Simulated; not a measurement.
A starting guess for TaMo:

```
CELL_PARAMETERS angstrom
      1.63899    -4.98367     0.00000
      1.63899     4.98367     0.00000
      0.00000     0.00000     4.11352
ATOMIC_POSITIONS crystal
  Ta 0.63900 0.36100 0.25000
  Mo 0.91800 0.08200 0.25000
  Ta 0.36100 0.63900 0.75000
  Mo 0.08200 0.91800 0.75000
```

Question: What pressure and largest force component does the unnamed program at the r²SCAN level (PAW) find here?

Answer: 13.4 GPa and 1.81 eV/Å.

Question: Cell and atoms are relaxed under the start's symmetry. What changes?

Answer: The volume grows by 4.4 % and the energy changes by -255 meV/atom; space group Cmcm. Structure at the end of this first relaxation, on a coarse k-mesh:
```
CELL_PARAMETERS angstrom
      1.61953    -6.37983     0.00000
      1.61953     6.37983     0.00000
      0.00000     0.00000     3.39472
ATOMIC_POSITIONS crystal
  Ta 0.68075 0.31925 0.25000
  Mo 0.92724 0.07276 0.25000
  Ta 0.31925 0.68075 0.75000
  Mo 0.07276 0.92724 0.75000
```

The start of the workflow was typed in or built on a structure type; neither database checked (COD, Materials Project) lists it. Its standing as an ambient phase is unchecked. Symmetry was held in the r²SCAN relaxation; whether a distortion lowers the energy is not shown. The run is not spin-polarised. Its formation energy is positive at this level, so the cell may be metastable or incomplete. Scalar-relativistic: spin–orbit coupling is off unless named, which matters more the heavier the elements.

Potentials: the earlier of the program's two PAW sets. The files were generated under PBE; for other functionals the program regenerates the frozen cores, and for LDA and PBEsol the local potential too.
